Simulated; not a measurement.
The start is a generated cell, VN built in the cinnabar structure type. The cell and all atomic positions are relaxed at zero pressure with PBEsol (plane waves to 420 eV, PAW, scalar-relativistic). The first steps use a coarse 8×8×3 k-mesh.

The start:
```yaml
crystal:
  lattice:
    - [3.22128, 0.00000, 0.00000]
    - [-1.61064, 2.78971, 0.00000]
    - [0.00000, 0.00000, 7.37980]
  atoms:
    - { symbol: V, position: [0.71980, 0.00000, 0.66667] }
    - { symbol: V, position: [0.00000, 0.71980, 0.33333] }
    - { symbol: V, position: [0.28020, 0.28020, 0.00000] }
    - { symbol: N, position: [0.48890, 0.00000, 0.16667] }
    - { symbol: N, position: [0.00000, 0.48890, 0.83333] }
    - { symbol: N, position: [0.51110, 0.51110, 0.50000] }
```
Spin-polarised start, with parallel moments on V.

- Initial pressure = -18 GPa (negative: the cell is under tension)
- Outcome = The space group goes from P3₂21 (No. 154) to Fm-3m (No. 225); the end is rock salt type, with 2 atoms in the primitive cell
- Volume change = -23.6 %, from 11.05 to 8.45 Å³/atom
- Shortest distances (start → end) = The closest pairs of elements (up to four, under 3.6 Å), start → end: N–V 1.84 → 2.04 Å; V–V 2.91 → 2.88 Å; N–N 2.94 → 2.88 Å
- Moments at the end = zero (the starting moments vanished)
- Optimiser moves = 13

Final structure:

Space group Fm-3m (No. 225); a = 4.0732 Å, b = 4.0732 Å, c = 4.0732 Å, α = 90.00°, β = 90.00°, γ = 90.00°

```
atom  site  symmetry       x       y       z
----  ----  --------  ------  ------  ------
V       4b      m-3m  0.5000  0.5000  0.5000
N       4a      m-3m  0.0000  0.0000  0.0000
```
(The calculation used a cell of 2 atoms; values per cell refer to that cell.)

Final values are on a 20×20×20 k-mesh of the relaxed cell. No spin polarisation in the result: the starting moments vanished.

The run could not lose the symmetry of its start.
